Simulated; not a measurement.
The relaxed structure here is a generated cell of Co2Si: the first start was made by placing the elements on the sites of a structure type, and the end was not matched to a known phase here, so it may be hypothetical.

A relaxed structure of Co2Si. Method: PBEsol (plane waves to 420 eV, PAW, scalar-relativistic).

```cif
data_Co6Si3
_chemical_formula_sum 'Si3 Co6'
_space_group_name_H-M_alt 'P 1'
_space_group_IT_number 1
_cell_length_a 5.80702
_cell_length_b 5.80702
_cell_length_c 5.72553
_cell_angle_alpha 90.000
_cell_angle_beta 90.000
_cell_angle_gamma 120.000
loop_
_space_group_symop_operation_xyz
  'x, y, z'
loop_
_atom_site_label
_atom_site_type_symbol
_atom_site_fract_x
_atom_site_fract_y
_atom_site_fract_z
_atom_site_occupancy
Si1 Si 0.50000 0.00000 0.50000 1
Si2 Si 0.50000 0.50000 0.83333 1
Si3 Si 0.00000 0.50000 0.16667 1
Co1 Co 0.11145 0.22289 0.00000 1
Co2 Co 0.88855 0.11145 0.33333 1
Co3 Co 0.77711 0.88855 0.66667 1
Co4 Co 0.88855 0.77711 0.00000 1
Co5 Co 0.11145 0.88855 0.33333 1
Co6 Co 0.22289 0.11145 0.66667 1
```

Problem. Determine the symmetry and give the standard cell with its independent sites.

Solution. Space group P6₂22 (No. 180); a = 5.8070 Å, b = 5.8070 Å, c = 5.7255 Å, α = 90.00°, β = 90.00°, γ = 120.00°

```
atom  site  symmetry       x       y       z
----  ----  --------  ------  ------  ------
Si      3d       222  0.5000  0.0000  0.5000
Co      6i       ..2  0.1114  0.2229  0.0000
```

Problem. Give the shortest distances between elements (the closest pairs, up to four, under 3.6 Å).

Solution. Co–Co 2.21 Å; Co–Si 2.23 Å; Si–Si 3.47 Å.

```yaml
volume_per_atom: 18.58 Å³
band_gap: zero (metallic)
Density of states at the Fermi level: about 1.1 states/eV/atom (0.05 eV Fermi–Dirac broadening, 9×9×8 k-mesh)
magnetic_moment: net 0.71 μB/atom, ferromagnetic
```

Spin state reached: ferromagnetic (net 0.71 μB/atom), from parallel starting moments; other spin orders were not run from this start.

The run could not lower the symmetry of its start; a shaken copy of this end point relaxes with PBEsol to P1 (No. 1), 1.15 eV/atom lower.
